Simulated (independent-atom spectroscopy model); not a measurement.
Peak areas are calculated for a homogeneous solid (computed cross sections, dipole angular factors, TPP-2M paths, tabulated binding energies of the elements, no chemical shifts). The TPP-2M gap parameter is set to 0, which shortens the paths if the solid is an insulator. Listed are full shells bound by more than 14 eV, with kinetic energy above 150 eV and area above 1 % of the strongest (a doublet is listed only if both partners pass the cuts on binding and kinetic energy, and then whole if its stronger partner passes 1 %); Auger lines and the 2s levels of N, O and F are left out, and shallow levels are bands in real solids. Conditions: photon energy 1253.6 eV, 90° between source and analyser; density 6.146 g/cm³.

Problem. Every element of the compound shows at least one peak. Which elements are present, and in what ratio?

| binding energy (eV) | relative intensity |
| --- | --- |
| 21.3 | 2.0 |
| 32.1 | 5.4 |
| 33.3 | 3.8 |
| 40.4 | 18.5 |
| 41.9 | 12.8 |
| 95.6 | 7.6 |
| 103.3 | 24.3 |
| 129.0 | 23.5 |
| 153.2 | 2.2 |
| 169.4 | 7.0 |
| 247.4 | 8.2 |
| 265.6 | 3.7 |
| 347.2 | 3.2 |
| 528.2 | 32.0 |
| 537.5 | 21.8 |
| 573.0 | 100.0 |
| 583.4 | 67.9 |
| 766.4 | 12.8 |
| 812.7 | 5.6 |
| 820.8 | 36.5 |
| 870.8 | 15.5 |
| 940.0 | 3.5 |
| 1006.0 | 9.4 |

In this model the signal per atom, relative to the largest, is 0.706 for the peak at 129.0, 0.959 for the peak at 528.2, 1.00 for the peak at 573.0.

Solution. SmSbTe₃. Assignments: 21.3 Sm 5p, 32.1 Sb 4d5/2, 33.3 Sb 4d3/2, 40.4 Te 4d5/2, 41.9 Te 4d3/2, 95.6 Sb 4p, 103.3 Te 4p, 129.0 Sm 4d, 153.2 Sb 4s, 169.4 Te 4s, 247.4 Sm 4p3/2, 265.6 Sm 4p1/2, 347.2 Sm 4s, 528.2 Sb 3d5/2, 537.5 Sb 3d3/2, 573.0 Te 3d5/2, 583.4 Te 3d3/2, 766.4 Sb 3p3/2, 812.7 Sb 3p1/2, 820.8 Te 3p3/2, 870.8 Te 3p1/2, 940.0 Sb 3s, 1006.0 Te 3s. Intensity over signal per atom gives Sm 23.5/0.706 ≈ 33, Sb 32.0/0.959 ≈ 33, Te 100.0/1.00 ≈ 100, in the ratio 1 : 1 : 3.
